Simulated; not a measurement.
Relaxed TiO2 (anatase):

```
CELL_PARAMETERS angstrom
     -1.88487     1.88487     4.77774
      1.88487    -1.88487     4.77774
      1.88487     1.88487    -4.77774
ATOMIC_POSITIONS crystal
  Ti 0.50000 0.50000 0.00000
  Ti 0.25000 0.75000 0.50000
  O  0.29253 0.29253 0.00000
  O  0.04253 0.54253 0.50000
  O  0.45747 0.95747 0.50000
  O  0.70747 0.70747 0.00000
```

Scan: atom 6 (O, nearest neighbour Ti at 1.928 Å; its periodic images, 3.77 Å or more away, move with it) is displaced along Cartesian [111], direction (0.577, 0.577, 0.577) in Cartesian axes, by s. The other atoms stay.

These are PBEsol (plane waves to 420 eV, PAW, scalar-relativistic) values and carry that method's errors. k mesh 10×10×10 (Γ-centred), Fermi-Dirac smearing 0.05 eV. E stands for the smeared free energy. The PAW data are the program's earlier set. TiO2 is run without spin polarisation. TiO2 was relaxed with its symmetry unable to fall. The zero of ΔE is the undisplaced structure.

```
s (Å)   ΔE (meV/cell)
------  -------------
-0.190          195.0
-0.152          123.5
-0.114           68.7
-0.076           30.2
-0.038            7.5
0.000             0.0
0.038             7.3
0.076            28.9
0.114            64.6
0.152           114.0
0.190           177.2
```

Problem. What force constant k = d²E/ds² at s = 0 does the table give?

Solution. 10 eV/Å². It is the second difference of the nearest points, corrected with the next pair.

Problem. With k = 10.22 eV/Å² from the forces, is the well harmonic out to s = 0.190 Å?

Solution. ½ks² = 184.4 meV/cell against the computed 177.2 meV/cell, so the well is close to harmonic there.

(A displaced cell: forces are minus the slopes of the energy, force constants its curvatures, and phonons follow from these.)
